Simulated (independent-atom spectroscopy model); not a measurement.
Calculated for a thin film: kinematic factor at the mean atomic weight, Rutherford cross section in the laboratory frame with L'Ecuyer screening, area = atoms × cross section. Energy loss, isotope splitting and nuclear resonances are left out, resolution is ideal, and atoms about as light as the ion give no peak. Conditions: 2.3 MeV ⁴He ions, scattering angle 170°.

Q: Which composition gives this spectrum?

| energy (keV) | relative intensity |
| --- | --- |
| 984 | 14.8 |
| 1860 | 36.0 |
| 1910 | 90.6 |
| 2041 | 100.0 |

In this model the signal per atom, relative to the largest, is 0.0247 for the peak at 984, 0.360 for the peak at 1860, 0.453 for the peak at 1910, 1.00 for the peak at 2041.

A. Cs₂RbAsF₆
B. Cs₂Rb₂AsF₅
C. CsRb₂AsF₆
D. Cs₂Rb₂As₂F₅

A: C. Assignments: 984 F, 1860 As, 1910 Rb, 2041 Cs. Intensity over signal per atom gives F 14.8/0.0247 ≈ 600, As 36.0/0.360 ≈ 100, Rb 90.6/0.453 ≈ 200, Cs 100.0/1.00 ≈ 100, in the ratio 6 : 1 : 2 : 1.
